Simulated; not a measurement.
LiTaO$_{3}$:
```xyz
10
Lattice="2.5699 1.4838 4.5904 -2.5699 1.4838 4.5904 0.0000 -2.9675 4.5904" Properties=species:S:1:pos:R:3 pbc="T T T"
Li     0.0000     0.0000     9.7118
Li     0.0000     0.0000     2.8262
Ta     0.0000     0.0000    13.6108
Ta     0.0000     0.0000     6.7252
O     -0.6358     1.4366     8.0613
O      1.5621    -0.1677     8.0613
O     -0.9263    -1.2690     8.0613
O      1.0078     1.3161     5.7661
O      0.6358    -1.5309     5.7661
O     -1.6437     0.2148     5.7661
```

Relaxed with PBEsol. Special points in fractions of this cell's reciprocal vectors: Γ (0.000, 0.000, 0.000); T (0.500, 0.500, 0.500); H2 (0.764, 0.236, 0.500); H0 (0.500, -0.236, 0.236); L (0.500, 0.000, 0.000); S0 (0.368, -0.368, 0.000); S2 (0.632, 0.000, 0.368); F (0.500, 0.000, 0.500).

Task: List the band energies nearest the valence-band maximum at these points for the unnamed program at the PBEsol level (PAW).

Result: In eV from the valence-band maximum; about four levels below and three above (degenerate sets whole), none deeper than 8.9 eV; points with the same levels are listed once.

```csv
k,below,above
Γ,-0.49 -0.49 -0.35 -0.03 -0.03,3.79 3.79 4.13
T,-0.31 -0.31 -0.31 -0.31,5.20 5.20 5.50 5.50 5.50 5.50
H2,-0.70 -0.70 -0.32 -0.32,4.37 4.37 5.22 5.22
L,-0.35 -0.35 -0.26 -0.26,4.62 4.62 5.29 5.29
S0,-0.84 -0.53 -0.44 -0.16,4.00 4.54 5.21
F,-0.88 -0.56 -0.43 -0.28,3.84 4.50 5.11
```

Space group R3c. Symmetry was held in the PBEsol relaxation. No spin polarisation was allowed. Spin–orbit coupling is left out wherever it is not named.

Potentials: the later of the program's two PAW sets.
